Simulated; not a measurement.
Nb:
```
Nb
1.0
    4.83287     0.00000     0.00000
   -2.41644     4.18539     0.00000
    0.00000     0.00000     2.64634
Nb
3
Direct
  0.00000   0.00000   0.00000
  0.66667   0.33333   0.50000
  0.33333   0.66667   0.50000
```

Relaxed with PBEsol. Special points in fractions of this cell's reciprocal vectors: Γ (0.000, 0.000, 0.000); M (0.500, 0.000, 0.000); K (0.333, 0.333, 0.000); A (0.000, 0.000, 0.500); L (0.500, 0.000, 0.500); H (0.333, 0.333, 0.500).

### Question
List the band energies nearest the Fermi level at these points for DFT-PBEsol with spin–orbit coupling with PAW potentials.

### Answer
In eV from the Fermi level; about four levels below and three above (degenerate sets whole), none deeper than 8.9 eV; points with the same levels are listed once.

```csv
k,below,above
Γ,-1.19 -1.19 -1.19 -1.19 -1.11 -1.11,0.51 0.51 0.65 0.65
M,-1.13 -1.13 -0.99 -0.99,1.57 1.57 2.03 2.03
K,-0.06 -0.06 -0.04 -0.04,2.69 2.69 2.72 2.72 2.73 2.73
A,-0.22 -0.22 -0.12 -0.12,1.12 1.12 1.20 1.20
L,-1.05 -1.05 -0.74 -0.74,0.82 0.82 0.87 0.87
H,-2.12 -2.12 -2.12 -2.12 -1.31 -1.31,0.01 0.01 0.11 0.11
```

Space group P6/mmm. The start of the workflow was typed in or built on a structure type; neither database checked (COD, Materials Project) lists it. It is not the phase usual at ambient conditions (space group No. 229). The PBEsol relaxation kept the symmetry of its start. At this level the phase is dynamically unstable (imaginary phonons). No spin polarisation was allowed.

Potentials: the earlier of the program's two PAW sets. The files were generated under PBE; for other functionals the program regenerates the frozen cores, and for LDA and PBEsol the local potential too.
